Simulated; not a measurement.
**TaAs: computed property card**

TaAs:
```yaml
crystal:
  lattice:
    - [3.17893, 0.00000, 0.00000]
    - [0.00000, 3.17893, 0.00000]
    - [0.00000, 0.00000, 3.17893]
  atoms:
    - { symbol: Ta, position: [0.00000, 0.00000, 0.00000] }
    - { symbol: As, position: [0.50000, 0.50000, 0.50000] }
```

Space group Pm-3m (No. 221), CsCl type; conventional cell a = 3.179 Å, b = 3.179 Å, c = 3.179 Å, α = 90.00°, β = 90.00°, γ = 90.00°.

Method: the unnamed program at the PBEsol level (PAW). The cell and atoms are relaxed at this level. Other levels are named where they apply.

Cell and energy:

```
Property                                                         Value
-----------------------------------------------------  ---------------
Volume per atom                                               16.06 Å³
Density                                                    13.23 g/cm³
Formation energy from the elements (no fitted shifts)  -34 kJ/mol-atom
```

Electronic structure:

```
Quantity                                                                    Result
------------------------------------  --------------------------------------------
Electronic character                                             metallic (no gap)
Density of states at the Fermi level  0.34 states/eV per atom (mean over ±0.08 eV)
Gap with spin–orbit coupling                                       none (metallic)
```

Mechanics:

```
Quantity                                                                      Result
--------------------------------------------  --------------------------------------
Bulk modulus (Birch–Murnaghan fit)                                         1950 kbar
Pressure derivative B′                                                           4.4
Elastic constants (relaxed ions, GPa)                C11 = 380, C12 = 102, C44 = 128
Mechanical stability                          stable (all eigenvalues of C positive)
Hill bulk and shear moduli                                           195 and 132 GPa
Young's modulus                                                              324 GPa
Poisson's ratio                                                                 0.22
Debye temperature from the elastic constants                                   413 K
```

Phonons:

```
Property                                        Value
-----------------------------  ----------------------
Highest zone-centre frequency                165 cm⁻¹
Zone-centre stability          no imaginary mode at Γ
```

A made-up cell: these elements were put on the sites of a structure type; neither database checked (COD, Materials Project) lists it. It is not the phase usual at ambient conditions (space group No. 109). The cell was relaxed with PBEsol under the symmetry of its start. The run is not spin-polarised. As this level gives no gap, shear constants depend on the k-mesh and smearing (Fermi–Dirac, 0.1 eV here). As this level gives no gap, phonon frequencies hold no LO–TO term and depend on the k-mesh and smearing (Fermi–Dirac, 0.1 eV here). The references are the lowest solids computed at this level, not always the standard phases. Spin–orbit coupling is left out wherever it is not named.

Potentials: the earlier of the program's two PAW sets. The files were generated under PBE; for other functionals the program regenerates the frozen cores, and for LDA and PBEsol the local potential too.
